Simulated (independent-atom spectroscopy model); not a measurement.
BaAgSbS₃: X-ray fluorescence

Material: BaAgSbS₃, density 4.634 g/cm³ (from a DFT-relaxed cell). Calculated with the Sherman equation for a thick sample under monochromatic light: primary fluorescence only, ideal detector. Only a fixed set of main lines is modelled (Kα, Kβ; from Sc Lℓ, Lη, Lα, Lβ1-4,6,15, Lγ1-3; from Gd Mα and Mβ, which are rough), and Siegbahn partners within 80 eV are merged at their weighted mean. Lines under 1 keV or 0.3 % are left out.

Input settings:

```yaml
task: "xrf"
elements: ["Ba", "Ag", "Sb", "S"]
counts: [1, 1, 1, 3]
density: 4.634   # g/cm^3
photon_energy: 30.0   # keV
incidence_angle: 60   # deg
take_off_angle: 40   # deg
```

Conditions: 30 keV photons, incidence 60°, take-off 40° from the surface.

| energy (keV) | assignment | relative intensity | depth (μm) |
| --- | --- | --- | --- |
| 21.990 | Ag Kα2 | 52.3 | 53 |
| 22.163 | Ag Kα1 | 100.0 | 54 |
| 24.932 | Ag Kβ1,3 | 32.5 | 64 |
| 25.456 | Ag Kβ2 | 5.7 | 66 |

The depth is the 1/e sampling depth of each line in this geometry.

No peak is listed for Ba, Sb, S: its lines are not excited, lie outside the range or fall under the cut.
